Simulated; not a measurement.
Mg2Si (antifluorite type, space group Fm-3m)

```
Mg2Si
1.0
    0.00000     3.16984     3.16984
    3.16984     0.00000     3.16984
    3.16984     3.16984     0.00000
Si Mg
1 2
Direct
  0.00000   0.00000   0.00000
  0.25000   0.25000   0.25000
  0.75000   0.75000   0.75000
```

E(V) scan at fixed shape, V₀ the volume above. Symmetry pins the atoms to their sites.

Level of theory: r2SCAN (plane waves to 500 eV, PAW, scalar-relativistic). k mesh 9×9×9 (Γ-centred), Fermi-Dirac smearing 0.05 eV. The energy includes the smearing's −TS. Mg2Si was relaxed with its symmetry unable to fall. The PAW data are the program's earlier set. The zero of ΔE is the relaxed starting cell.

```
V (Å³/atom)  ΔE (meV/atom)
-----------  -------------
19.110                45.9
19.535                28.3
19.959                15.4
20.384                 6.6
20.809                 1.6
21.233                 0.0
21.658                 1.5
22.083                 5.8
22.507                12.6
22.932                21.6
23.357                32.8
```

Problem. What is the fitted pressure derivative B₀′?

Solution. 4.0.

Problem. What bulk modulus B₀ follows from a third-order Birch-Murnaghan fit?

Solution. 58.1 GPa. Check by three points about V = 21.233 Å³/atom, step 0.425: d²E/dV² ≈ (1.6 − 2·0.0 + 1.5) meV / 0.425² = 0.0172 eV/Å⁶, and V·d²E/dV² × 160.2 = 58.5 GPa.

(Under strain, the slope of the energy per volume gives the stress and its curvature an elastic modulus.)
